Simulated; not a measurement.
**Is this SrGaI3 stable against decomposition?**

Level of theory: DFT PBE, scalar-relativistic, plane waves, PAW. All cells share a 420 eV cutoff and Γ-centred k meshes spaced at most about 0.3 Å⁻¹ (about 0.25 or finer for metals, 2π included). No spin polarisation.

Energies over the elements count from the elements' standard structures at the same level, with no fitted energy shifts.

These are static total energies at zero pressure. Spin–orbit coupling, which can matter for I, is left out. A magnetic state wasn't ruled out in cells without spin, among them SrGaI3 P6_3/mmc. The reference form of I is held partly by dispersion forces, which this level lacks.

The competitors are the elements and 7 reference phases of this chemical system (from databases or known types: Ga2I3, GaI2, GaI3, Sr8Ga7, SrGa2, SrGa4, SrI2), relaxed at the same level; other known phases may be missing.

The candidate was reached from: perovskite family, AX3 layers stacked AB.

```
Sr Ga I
1.0
     9.46207    0.00000    0.00000
    -4.73104    8.19440    0.00000
     0.00000    0.00000    5.09333
Sr Ga I
2 2 6
Direct
  0.33333 0.66667 0.75000
  0.66667 0.33333 0.25000
  0.00000 0.00000 0.00000
  0.00000 0.00000 0.50000
  0.80716 0.61432 0.75000
  0.38568 0.19284 0.75000
  0.80716 0.19284 0.75000
  0.19284 0.38568 0.25000
  0.61432 0.80716 0.25000
  0.19284 0.80716 0.25000
```

The lowest competing mixture at this composition:

```tsv
phase	space group	source	share of atoms	ΔE_f (eV/atom)
Ga	-	element	0.0667	-0.0013
Ga2I3	P2_1/c (No. 14)	Materials Project	0.3333	-0.450
SrI2	Pnma (No. 62)	COD	0.6000	-1.718
```

The lowest database cell of Ga (-0.0013) lies slightly below the reference, hence the non-zero entry.

**Question.** What are the hull's energy here, the candidate's formation energy and its margin?

**Answer.** The hull lies at -1.181 eV/atom, the weighted sum of the last column. The candidate has -0.991 eV/atom, which is 190 meV/atom above it (189 meV/atom from unrounded values). The candidate matches no cell in the subsets of the Crystallography Open Database and the Materials Project at hand. It is metastable at best. Whether it is a true minimum wasn't tested by phonons.
